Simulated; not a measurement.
Al₃Ni₂:
```xyz
5
Lattice="4.0052 0.0000 0.0000 -2.0026 3.4686 0.0000 0.0000 0.0000 4.8550" Properties=species:S:1:pos:R:3 pbc="T T T"
Al     0.0000     0.0000     0.0000
Al     0.0000     2.3124     3.1444
Al     2.0026     1.1562     1.7106
Ni     0.0000     2.3124     0.7070
Ni     2.0026     1.1562     4.1480
```

Relaxed with PBEsol.

**Question.** Decompose the optical modes at the zone centre into irreducible representations, and say which are infrared and Raman allowed.

**Answer.** Point group -3m: Γ_opt = 2A1g + 2A2u + 2Eg + 2Eu. Infrared: A2u, Eu. Raman: A1g, Eg.

**Question.** Assign frequencies (DFPT, plane-wave PAW PBEsol).

**Answer.** Eg 202, A2u 217, A1g 231, Eu 235, Eg 300, A2u 355, Eu 368, A1g 385 cm⁻¹.

Space group P-3m1 (La2O3 or Ni2Al3 type). The first step of the workflow began from a Materials Project structure, measured or hypothetical; the Crystallography Open Database copy checked does not list it. Its standing as an ambient phase is unchecked. The cell was relaxed with PBEsol under the symmetry of its start; of distortions, only those at the zone centre were tested. The run is not spin-polarised. As this level gives no gap, phonon frequencies hold no LO–TO term and depend on the k-mesh and smearing (Fermi–Dirac, 0.1 eV here).

Potentials: the later of the program's two PAW sets.
